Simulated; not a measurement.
Cr2CO2:
```yaml
crystal:
  lattice:
    - [2.79058, 0.00000, 0.00000]
    - [-1.39529, 2.41671, 0.00000]
    - [0.00000, 0.00000, 35.00000]
  atoms:
    - { symbol: O, position: [0.33333, 0.66667, 0.43438] }
    - { symbol: Cr, position: [0.66667, 0.33333, 0.46292] }
    - { symbol: C, position: [0.00000, 0.00000, 0.49977] }
    - { symbol: Cr, position: [0.33333, 0.66667, 0.53353] }
    - { symbol: O, position: [0.00000, 0.00000, 0.56562] }
```
The run is spin-polarised.
The layer is periodic in x and y and isolated along z.

Relaxed with PBE.

Q: All from PBE (plane waves, PAW), unless another level is named. Give the net moment.

A: 0.41 μB per atom.

Space group P3m1 (M2XT2 MXene (mixed sites)-type). The layer was typed in or built on a layer type; whether it exists free-standing was not checked. The PBE relaxation kept the symmetry of its start; whether a distortion lowers the energy is not shown. The final state is ferromagnetic, chosen from 2 collinear starts compared on coarse meshes (ties went to the first, and starts can fall back to one state), not a proven ground state; opposite moments on the two Cr atoms of one cell were not tried. No Hubbard U is applied.

Potentials: the later of the program's two PAW sets.
